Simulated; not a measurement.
# Computed properties of SiBi2O5

SiBi$_{2}$O$_{5}$:
```
CELL_PARAMETERS angstrom
      7.66095    -2.77703     0.00000
      7.66095     2.77703     0.00000
      0.00000     0.00000     5.35822
ATOMIC_POSITIONS crystal
  Si 0.68059 0.31941 0.75000
  Si 0.31941 0.68059 0.25000
  Bi 0.61910 0.04982 0.25000
  Bi 0.38090 0.95018 0.75000
  Bi 0.95018 0.38090 0.25000
  Bi 0.04982 0.61910 0.75000
  O  0.25079 0.25079 0.00000
  O  0.74921 0.74921 0.50000
  O  0.74921 0.74921 0.00000
  O  0.25079 0.25079 0.50000
  O  0.73455 0.08208 0.75000
  O  0.26545 0.91792 0.25000
  O  0.91792 0.26545 0.75000
  O  0.08208 0.73455 0.25000
  O  0.50000 0.50000 0.00000
  O  0.50000 0.50000 0.50000
```

Space group Cmcm (No. 63); conventional cell a = 15.3219 Å, b = 5.5541 Å, c = 5.3582 Å, α = β = γ = 90.00°.

Method: PBE in a plane-wave PAW code. The cell and atoms are relaxed at this level. Other levels are named where they apply.

### Cell and energy

```yaml
volume_per_atom: 14.25 Å³
density: 7.66 g/cm³
Formation energy from the elements (no fitted shifts): -173 kJ/mol of atoms
```

### Electronic structure

```yaml
band_gap: 2.76 eV (smallest direct gap 2.78 eV)
valence_band_maximum: on the Γ–Z line, 35 % of the way from Γ (k = 0.000, 0.000, 0.177 in fractions of the reciprocal vectors)
conduction_band_minimum: at Γ
electron_effective_mass: 0.33, 0.33, 1.8 mₑ (principal values)
hole_effective_mass: 0.70, 2.2, 3.9 mₑ (principal values)
```

### Mechanics

```yaml
Bulk modulus (Birch–Murnaghan fit): 91.4 GPa
Pressure derivative B′: 5.4
```

The start of the workflow was typed in or built on a structure type; neither database checked (COD, Materials Project) lists it. Whether it is the stable phase at ambient conditions was not checked. The PBE relaxation kept the symmetry of its start; whether a distortion lowers the energy is not shown. The references are the lowest solids computed at this level, not always the standard phases (solids in place of the gases). Spin–orbit coupling is left out wherever it is not named.

Potentials: the earlier of the program's two PAW sets.
